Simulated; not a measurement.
## Notes on CaCrF₆

```xyz
8
Lattice="2.7183 4.6691 0.0503 -2.8301 4.7336 0.0826 0.0087 -3.0664 4.8824" Properties=species:S:1:pos:R:3 pbc="T T T"
Cr   -0.0788    6.3373    4.9337
Ca   -0.0220    3.0960    2.4010
F    -1.1265    1.6039    3.8948
F     1.7879    2.9967    3.8340
F    -0.9057    4.9049    3.7511
F     1.0785    4.7809    1.2041
F    -2.1234    3.3780    1.1477
F     0.8136    1.3747    1.0768
```

Method: PBE, with U_eff = 1.29 eV on Cr d (atomic projectors), collinear spin; PAW, plane waves to 420 eV, 4×4×4 (shifted by 0, 0.5, 0 steps) mesh, methfessel-paxton occupations (width 0.0184 eV), atoms fixed.

Magnetic state (reached from a saved solution, and it need not be the lowest): Cr1 down.

(1) Give the Bader charges.

(2) Describe some of the short contacts.

(3) Metal or insulator? Give the gap.

(4) Where is the largest force?

(5) Is the cell too large or too small?

Origin: a strained cell with displaced atoms, so it need not be a known compound. Caveats: an odd or shifted mesh can miss the band edges, so this level's true gap may be smaller; atoms or cell far from equilibrium.

## Answers

(1) Bader charges in e: Ca +1.72, Cr +2.18, F -0.67 to -0.62. In the mean Cr gives up most and F takes most.

(2) Cr–F at 1.90 Å: least valence density 0.70 e/Å³ and ELF 0.18 there. Ca–F at 2.31 Å: least valence density 0.25 e/Å³ and ELF 0.06 there, a closed-shell (ionic or weak) contact. Both are smooth PAW fields, read partly inside the augmentation spheres.

(3) The gap on the k mesh is 0.37 eV; the mesh may miss the band edges, so the true gap of this level can be smaller.

(4) The largest is on F5: 1.98 eV/Å, components (1.05, 1.34, 1.01). It makes 8° with the line to a nearest neighbour, Cr1 at 2.03 Å, pointing towards it.

(5) The pressure is -10.9 GPa (compression positive), so with the atoms held at these fractions the cell would first shrink; the forces are large, so a full relaxation may end otherwise. The principal stresses -12.7, -11.3, -8.6 GPa differ, so its shape would change too.

The run behind this (8 atoms in its input) took 81 s of wall time on one thread (processor not recorded). The program was a development build.
